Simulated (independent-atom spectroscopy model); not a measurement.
Model calculation of the refractive index n = 1 − δ + i β from Henke atomic scattering factors, independent atoms; the tables cover 30 eV to 30 keV.

The intended calculation: Zr₃Mn₂Ga₆, density 7.294 g/cm³, photon energy 1486.7 eV.

Task: This was typed. What does the program do?

```yaml
formula: Zr3Mn2Ga6
density: 7.294   # g/cm3
photon_energy: 1.4867   # eV
```

Result: It refuses the input: photon energy outside the tables. The energy was typed in keV where eV is read. The sound input gives δ = 5.275e-04 and β = 1.814e-04.
